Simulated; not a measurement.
This cell of MgO (rock salt) is off equilibrium:

```
MgO
1.0
    0.00000     2.03435     2.03435
    2.03435     0.00000     2.03435
    2.03435     2.03435     0.00000
Mg O
1 1
Direct
  0.00000   0.00000   0.00000
  0.50000   0.50000   0.50000
```

All values below come from PBEsol (plane waves to 420 eV, PAW, scalar-relativistic). k mesh 13×13×13 (Γ-centred), Fermi-Dirac smearing 0.05 eV. The energy includes the smearing's −TS. Compression counts positive. MgO was relaxed with its symmetry unable to fall. The relaxation of MgO began in Pnma and ended in this group.

Problem. Give the stress tensor in GPa and the pressure.

Solution. 
```
   20.6      0.0      0.0
    0.0     20.6      0.0
    0.0      0.0     20.6
```
The pressure, a third of the trace, is 20.6 GPa.

Problem. It is the relaxed cell scaled evenly to V/V₀ = 0.900, atoms relaxed where free. What is its energy relative to the relaxed cell?

Solution. 55.0 meV/atom.

(Under strain, the slope of the energy per volume gives the stress and its curvature an elastic modulus.)
